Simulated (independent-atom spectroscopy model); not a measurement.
Ion backscattering of GaP

Material: GaP, density 4.14 g/cm³ (nominal value). Calculated for a thin film: kinematic factor at the mean atomic weight, Rutherford cross section in the laboratory frame with L'Ecuyer screening, area = atoms × cross section. Energy loss, isotope splitting and nuclear resonances are left out, resolution is ideal, and atoms about as light as the ion give no peak.

Input settings:

```yaml
task: "rbs"
elements: ["Ga", "P"]
counts: [1, 1]
density: 4.14   # g/cm^3
ion: "He"
ion_energy: 2.3   # MeV
scattering_angle: 170   # deg
```

Conditions: 2.3 MeV ⁴He ions, scattering angle 170°.

```
energy (keV)  assignment  relative intensity  kinematic factor  cross section (b/sr)
        1373           P                22.9            0.5970                 0.216
        1831          Ga               100.0            0.7960                 0.946
```

Question: How do the shares of the listed intensity compare with the atomic fractions?

Answer: Ga: 81.4 % of the intensity, 50.0 % of the atoms; P: 18.6 % of the intensity, 50.0 % of the atoms. The Rutherford cross section grows roughly as Z².
